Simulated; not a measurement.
Input:

Input:
```yaml
crystal:
  lattice:
    - [4.572115432, 3.3084787351, 0.0]
    - [-4.572115432, 3.3084787351, 0.0]
    - [-2.1558446723, 0.0, 6.1229097693]
  atoms:
    - { symbol: Mg, position: [0.8606269907, 0.3449406866, 0.8363424448] }
    - { symbol: Mg, position: [0.1393730093, 0.6550593134, 0.1636575552] }
    - { symbol: Mg, position: [0.3449406866, 0.8606269907, 0.6636575552] }
    - { symbol: Mg, position: [0.6550593134, 0.1393730093, 0.3363424448] }
    - { symbol: B, position: [0.113325018, 0.113325018, 0.25] }
    - { symbol: B, position: [0.886674982, 0.886674982, 0.75] }
    - { symbol: Br, position: [0.6307748472, 0.6307748472, 0.25] }
    - { symbol: Br, position: [0.3692251528, 0.3692251528, 0.75] }
    - { symbol: N, position: [0.9578235213, 0.2675648206, 0.1781771037] }
    - { symbol: N, position: [0.0421764787, 0.7324351794, 0.8218228963] }
    - { symbol: N, position: [0.2675648206, 0.9578235213, 0.3218228963] }
    - { symbol: N, position: [0.7324351794, 0.0421764787, 0.6781771037] }
kpoints:
  mp_grid: { grid: [5, 5, 5] }
hamiltonian:
  xc: r2scan
  pseudopotentials: { kind: paw }
scf:
  occupations: { method: gaussian, width: 0.01 }
relax:
  f_tol: 0.01
  max_steps: 60
  cell: { stress_tol: 0.015 }
output: { eigenvalues: true }
```

Output (shortened):

```
Pseudopotential: Mg, paw, valence charge 10
Pseudopotential: B, paw, valence charge 3
Pseudopotential: Br, paw, valence charge 7
Pseudopotential: N, paw, valence charge 5
Functional definition: r2SCAN
Crystal: 12 atoms, lattice volume = 185.239 Å³
Basis set: ecut = 500 eV, 4703 PW (Γ), exchange–correlation on 180×180×192 points (64 copies of the dense FFT grid, shifted against one another)
Bands: 52, of which v1, the nominal top of the filled ones, is band 40 counted from 1 (39 counted from 0)
Symmetry: 4 space group operations
Space group: C2/c (ITA 15), of the structure as read, at distance tolerance 5.7e-5 Å
k-points: 39 of 125
SCF iter   1: F=—  HF=-15158.728990 eV  |F-HF|=—  |Δ(HF+E_count)|=         —  Δρ=7.09e-3  dr2=6.69e-2  dr2_τ=8.68e-1  ethr=1.77e-3  ⟨swp⟩=7.3  Hψ=9181  notcnv=0  defer=29
preconditioner: auto → Resta (q_TF=auto, 2.372 Å⁻¹)
SCF iter   2: F=—  HF=-15158.900371 eV  |F-HF|=—  |Δ(HF+E_count)|=   1.71e-1  Δρ=3.73e-3  dr2=1.67e-2  dr2_τ=6.63e-4  ethr=8.36e-5  ⟨swp⟩=3.0  Hψ=4203  notcnv=0  defer=231
SCF iter   3: F=—  HF=-15158.898241 eV  |F-HF|=—  |Δ(HF+E_count)|=   2.13e-3  Δρ=7.92e-4  dr2=9.41e-4  dr2_τ=6.23e-5  ethr=2.09e-5  ⟨swp⟩=2.6  Hψ=3264  notcnv=0  defer=231
SCF iter   4: F=—  HF=-15158.898288 eV  |F-HF|=—  |Δ(HF+E_count)|=   4.77e-5  Δρ=2.97e-4  dr2=1.92e-4  dr2_τ=2.63e-5  ethr=1.18e-6  ⟨swp⟩=2.0  Hψ=2831  notcnv=0  defer=231
SCF iter   5: F=—  HF=-15158.898261 eV  |F-HF|=—  |Δ(HF+E_count)|=   2.71e-5  Δρ=8.21e-5  dr2=1.35e-5  dr2_τ=1.48e-6  ethr=2.40e-7  ⟨swp⟩=2.0  Hψ=2733  notcnv=0  defer=231
SCF iter   6: F=—  HF=-15158.898191 eV  |F-HF|=—  |Δ(HF+E_count)|=   6.99e-5  Δρ=1.97e-5  dr2=5.37e-7  dr2_τ=6.70e-8  ethr=1.69e-8  ⟨swp⟩=2.6  Hψ=3406  notcnv=0  defer=231
SCF iter   7: F=-15158.898192 eV  HF=-15158.898192 eV  |F-HF|=2.43e-8  |Δ(HF+E_count)|=   3.89e-7  Δρ=4.85e-6  dr2=3.66e-8  dr2_τ=1.67e-9  ethr=1.25e-10  ⟨swp⟩=13.2  Hψ=10551  notcnv=0
SCF 1 converged in 7 iterations: F = -15158.898192 eV  dr2 = 3.66e-8
relax step   1: F+E_penalty+E_count = -15158.89819191 eV  Δ(F+E_penalty+E_count) = +0.000e0 eV  max|allowed force component| = 1.275e-2 eV/Å  Δτ_max = 0.0000 Å  P = +0.007 GPa  Ω = 185.239 Å³  (7 SCF iters, dr2 threshold 1.00e-7 eV, accepted)
Crystal: 12 atoms, lattice volume = 185.253 Å³
iter 1 solved again at ethr=9.26e-9 eV; its pass at ethr=3.10e-3 eV (dr2=7.41e-6 eV) is discarded
SCF iter   1: F=—  HF=-15158.898207 eV  |F-HF|=—  |Δ(HF+E_count)|=         —  Δρ=7.93e-5  dr2=7.89e-6  dr2_τ=4.11e-5  ethr=9.26e-9  ⟨swp⟩=2.9  Hψ=7730  notcnv=0
preconditioner: auto → Resta (q_TF=auto, 2.372 Å⁻¹)
SCF iter   2: F=—  HF=-15158.898211 eV  |F-HF|=—  |Δ(HF+E_count)|=   3.48e-6  Δρ=4.49e-5  dr2=2.46e-6  dr2_τ=1.14e-7  ethr=9.26e-9  ⟨swp⟩=2.0  Hψ=2908  notcnv=0
SCF iter   3: F=—  HF=-15158.898211 eV  |F-HF|=—  |Δ(HF+E_count)|=   1.69e-7  Δρ=9.76e-6  dr2=1.47e-7  dr2_τ=3.56e-8  ethr=3.08e-9  ⟨swp⟩=2.0  Hψ=2932  notcnv=0
SCF iter   4: F=—  HF=-15158.898211 eV  |F-HF|=—  |Δ(HF+E_count)|=   2.56e-8  Δρ=3.31e-6  dr2=1.28e-8  dr2_τ=1.58e-9  ethr=1.84e-10  ⟨swp⟩=2.0  Hψ=2964  notcnv=0
SCF iter   5: F=-15158.898211 eV  HF=-15158.898211 eV  |F-HF|=6.55e-10  |Δ(HF+E_count)|=   1.15e-8  Δρ=8.63e-7  dr2=1.62e-9  dr2_τ=1.14e-10  ethr=1.27e-11  ⟨swp⟩=5.7  Hψ=7567  notcnv=0
SCF 2 converged in 5 iterations: F = -15158.898211 eV  dr2 = 1.62e-9
relax step   2: F+E_penalty+E_count = -15158.89821092 eV  Δ(F+E_penalty+E_count) = -1.902e-5 eV  max|allowed force component| = 8.530e-3 eV/Å  Δτ_max = 0.0007 Å  P = +0.002 GPa  Ω = 185.253 Å³  energy of the carried Pulay correction = -3.025e-6 eV  (5 SCF …
Crystal: 12 atoms, lattice volume = 185.253 Å³
iter 1 solved again at ethr=3.11e-8 eV; its pass at ethr=3.10e-3 eV (dr2=2.49e-5 eV) is discarded
SCF iter   1: F=—  HF=-15158.898290 eV  |F-HF|=—  |Δ(HF+E_count)|=         —  Δρ=1.02e-6  dr2=1.68e-9  dr2_τ=2.12e-10  ethr=3.11e-8  ⟨swp⟩=4.8  Hψ=16377  notcnv=0
preconditioner: auto → Resta (q_TF=auto, 2.372 Å⁻¹)
SCF iter   2: F=—  HF=-15158.898215 eV  |F-HF|=—  |Δ(HF+E_count)|=   7.41e-5  Δρ=6.25e-7  dr2=6.54e-10  dr2_τ=7.09e-11  ethr=2.10e-12  ⟨swp⟩=3.9  Hψ=5311  notcnv=0
SCF iter   3: F=—  HF=-15158.898215 eV  |F-HF|=—  |Δ(HF+E_count)|=  8.60e-10  Δρ=2.29e-7  dr2=8.34e-11  dr2_τ=2.12e-11  ethr=1.00e-12  ⟨swp⟩=2.6  Hψ=3347  notcnv=0
SCF iter   4: F=—  HF=-15158.898215 eV  |F-HF|=—  |Δ(HF+E_count)|=  5.82e-11  Δρ=1.22e-7  dr2=1.15e-11  dr2_τ=4.57e-12  ethr=1.00e-12  ⟨swp⟩=1.0  Hψ=2028  notcnv=0
SCF iter   5: F=-15158.898215 eV  HF=-15158.898215 eV  |F-HF|=7.28e-12  |Δ(HF+E_count)|=  1.82e-12  Δρ=4.75e-8  dr2=2.40e-12  dr2_τ=4.79e-13  ethr=1.00e-12  ⟨swp⟩=6.8  Hψ=8996  notcnv=0
SCF 3 converged in 5 iterations: F = -15158.898215 eV  dr2 = 2.40e-12
relax step   3: F+E_penalty+E_count = -15158.89821541 eV  Δ(F+E_penalty+E_count) = -4.485e-6 eV  max|allowed force component| = 8.531e-3 eV/Å  Δτ_max = 0.0000 Å  P = +0.002 GPa  Ω = 185.253 Å³  stress off target by 9.51e-3 GPa  SCF on the basis re-selected at …
basis re-selected at this cell: Δ(F+E_penalty+E_count) = -4.485e-6 eV, ΔP =  0.000 GPa vs the last step
the relaxation is at rest under the 4 symmetry operations that the run kept from its start: a minimum is not shown …
SCF converged after 5 iterations
Stability not checked: this state was not tested for a lower state beside it, because too few of the mixer's solves of this state at the end of the SCF gave a …
Free energy (F): -15158.898215 eV
Harris-Foulkes:  -15158.898215 eV  (|F-HF|=7.28e-12)
Internal energy: -15158.898215 eV  (E = F + TS)
E sigma→0 (E₀):  -15158.898215 eV
Fermi energy:    6.017303 eV
--- Per-component energies (eV) ---
  E_band       = -1536.454597
  E_kinetic    = 1200.058865
  E_local      = -8510.243742  (includes V_loc(G=0)·N_el)
  E_nonlocal   = 729.134017
  E_hartree    = 3045.418148
  E_xc         = -915.356395
  E_vxc        = -814.037712  (∫ρ·V_xc dr)
  E_paw        = -6401.831821  (= ΣΔE_a)
  E_vpaw       = -279.057983  (= ΣTr[D̂ρ^β])
  E_aug_tail   = 0.000072  (compensation charges beyond the density's cutoff)
  E_vtau       = 46.855521  (kinetic-family band-sum trace: ∫τ·v_τ [+ j·A + Jᵃ·Aᵃ] dr)
  E_ewald      = -4305.500997
  E_core_change = -0.576363  (= ΣΔE_core)
  E_smearing   =  0.000000  (= −TS)
  E_closure    =  0.000000  (closes the sum)
  Σ components = -15158.898215   (vs F -15158.898215, Δ=0.00e0)
  [band-id]    e_kinetic+e_local+e_nonlocal+2·e_hartree+e_vxc+e_vpaw+e_augmentation_tail+e_vtau = -1536.454665   (vs E_band -1536.454597, Δ=-6.89e-5)
--- Forces (eV/Å), atoms counted from 1 ---
  atom   1  Mg     0.00036367     0.00159713     0.00250022
  atom   2  Mg    -0.00036367    -0.00159713    -0.00250022
  atom   3  Mg    -0.00036367     0.00159713    -0.00250022
  atom   4  Mg     0.00036367    -0.00159713     0.00250022
  atom   5  B      0.00000000    -0.00853093     0.00000000
  atom   6  B      0.00000000     0.00853093     0.00000000
  atom   7  Br     0.00000000     0.00182740     0.00000000
  atom   8  Br     0.00000000    -0.00182740     0.00000000
  atom   9  N      0.00202980     0.00446854    -0.00459014
  atom  10  N     -0.00202980    -0.00446854     0.00459014
  atom  11  N     -0.00202980     0.00446854     0.00459014
  atom  12  N      0.00202980    -0.00446854    -0.00459014
  max |Σ_I F_I| component: 1.73e-18 eV/Å
--- Stress (GPa, compression-positive) ---
       -0.000764       0.000000       0.003848
        0.000000       0.009515       0.000000
        0.003835       0.000000      -0.003578
  P = ⅓ Tr σ = 0.0017 GPa (0.017 kbar)
--- Band table (eV; the first three rows and the last of 39) ---
  k-point 0: bands = ["-72.2431", "-72.2426", "-72.2412", "-72.2411", "-37.4307", "-37.4289", "-37.4289", "-37.4271", "-37.3517", "-37.3509", "-37.3484", "-37.3474", "-37.2800", "-37.2720", "-37.2570", "-37.2532", "-11.1765", "-10.5779", "-10.1262", …
  k-point 1: bands = ["-72.2431", "-72.2426", "-72.2412", "-72.2411", "-37.4306", "-37.4295", "-37.4283", "-37.4272", "-37.3513", "-37.3507", "-37.3487", "-37.3478", "-37.2793", "-37.2729", "-37.2565", "-37.2535", "-11.1268", "-10.6478", "-10.1079", …
  k-point 2: bands = ["-72.2430", "-72.2428", "-72.2411", "-72.2411", "-37.4304", "-37.4300", "-37.4278", "-37.4274", "-37.3502", "-37.3501", "-37.3493", "-37.3489", "-37.2775", "-37.2750", "-37.2554", "-37.2543", "-10.9916", "-10.8112", "-10.0778", …
  k-point 38: bands = ["-72.2431", "-72.2426", "-72.2412", "-72.2411", "-37.4308", "-37.4296", "-37.4282", "-37.4271", "-37.3512", "-37.3507", "-37.3487", "-37.3478", "-37.2793", "-37.2728", "-37.2566", "-37.2535", "-10.8333", "-10.6124", "-10.2709", …
--- Relaxed structure (2 steps of the walk, 2 accepted, 1 SCFs on fresh bases) ---
  F+E_penalty+E_count = -15158.89821541 eV   max|allowed force component| = 8.531e-3 eV/Å   (the final SCF, on the basis selected at the relaxed cell)
  cell:  # Å, volume = 185.2528 Å³
    - [4.5719984216179315, 3.308618707287818, 0.0006679967030664032]
    - [-4.5719984216179315, 3.308618707287818, -0.0006679967030664032]
    - [-2.154894928179924, 0.0, 6.122934245046955]
  atoms:
    - { symbol: Mg, position: [0.8606979185705428, 0.34497660468685876, 0.8363101278225147] }
    - { symbol: Mg, position: [0.13930208142945705, 0.6550233953131411, 0.1636898721774856] }
    - { symbol: Mg, position: [0.34497660468685876, 0.8606979185705428, 0.6636898721774857] }
    - { symbol: Mg, position: [0.655023395313141, 0.1393020814294571, 0.33631012782251435] }
    - { symbol: B, position: [0.11323960901705674, 0.11323960901705674, 0.25] }
    - { symbol: B, position: [0.886760390982943, 0.886760390982943, 0.7499999999999999] }
    - { symbol: Br, position: [0.6306664088669328, 0.6306664088669328, 0.25] }
    - { symbol: Br, position: [0.36933359113306696, 0.36933359113306696, 0.7499999999999999] }
    - { symbol: N, position: [0.9578029698959369, 0.2675250596733366, 0.1781017275508545] }
    - { symbol: N, position: [0.04219703010406292, 0.7324749403266632, 0.8218982724491455] }
    - { symbol: N, position: [0.2675250596733366, 0.9578029698959367, 0.3218982724491456] }
    - { symbol: N, position: [0.7324749403266632, 0.042197030104063005, 0.6781017275508544] }
```

Cost: roughly 70 core-seconds on shared cores.

The workflow started from a Materials Project entry (that database holds measured and hypothetical structures alike); the Crystallography Open Database copy checked does not list it. Its standing as an ambient phase is unchecked. Symmetry was held in the r²SCAN relaxation; its stability against distortions is not shown here. Spin–orbit coupling is left out wherever it is not named.

Potentials: the later of the program's two PAW sets.

The program is a plane-wave DFT code.
